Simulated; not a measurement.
Cs₂AgBiBr₆:
```yaml
crystal:
  lattice:
    - [0.00000, 5.67217, 5.67217]
    - [5.67217, 0.00000, 5.67217]
    - [5.67217, 5.67217, 0.00000]
  atoms:
    - { symbol: Cs, position: [0.25000, 0.25000, 0.25000] }
    - { symbol: Cs, position: [0.75000, 0.75000, 0.75000] }
    - { symbol: Ag, position: [0.50000, 0.50000, 0.50000] }
    - { symbol: Bi, position: [0.00000, 0.00000, 0.00000] }
    - { symbol: Br, position: [0.74817, 0.25183, 0.25183] }
    - { symbol: Br, position: [0.25183, 0.74817, 0.74817] }
    - { symbol: Br, position: [0.25183, 0.74817, 0.25183] }
    - { symbol: Br, position: [0.74817, 0.25183, 0.74817] }
    - { symbol: Br, position: [0.25183, 0.25183, 0.74817] }
    - { symbol: Br, position: [0.74817, 0.74817, 0.25183] }
```

Relaxed with r²SCAN (plane waves, PAW). Indices refer to the conventional cell of Fm-3m, a = b = c = 11.3443 Å, α = β = γ = 90.00°.

Q: Simulate the powder diffraction pattern (Fe Kα, λ = 1.93735 Å; lines above 1 %) up to 2θ = 90°.

A: Simulated powder pattern, Fe Kα, λ = 1.93735 Å (kinematic, ideal powder, no thermal factors, no anomalous dispersion; the 30 strongest lines at most, above 1 %, up to 2θ = 90°):

```
2θ (°)  d (Å)  I/Imax (%)          hkl
------  -----  ----------  -----------
17.01   6.550         6.2        (111)
19.67   5.672          24        (200)
27.95   4.011          73        (220)
32.90   3.420         5.0        (311)
34.41   3.275          33        (222)
39.94   2.836         100        (400)
43.70   2.603         2.9        (331)
44.90   2.537          13        (420)
49.46   2.316          33        (422)
52.68   2.183         1.8  (511)+(333)
57.77   2.005          70        (440)
60.68   1.918         1.9        (531)
61.64   1.891         6.5  (442)+(600)
65.37   1.794          15        (620)
69.00   1.710          13        (622)
72.54   1.637          24        (444)
75.15   1.589         1.1  (711)+(551)
76.01   1.573         3.0        (640)
79.43   1.516          18        (642)
81.97   1.477         1.8  (731)+(553)
86.17   1.418          12        (800)
89.52   1.376         4.2  (644)+(820)
```

Symmetry was held in the r²SCAN relaxation. The run is not spin-polarised. Scalar-relativistic: spin–orbit coupling is off unless named, which matters more the heavier the elements.

Potentials: the later of the program's two PAW sets.
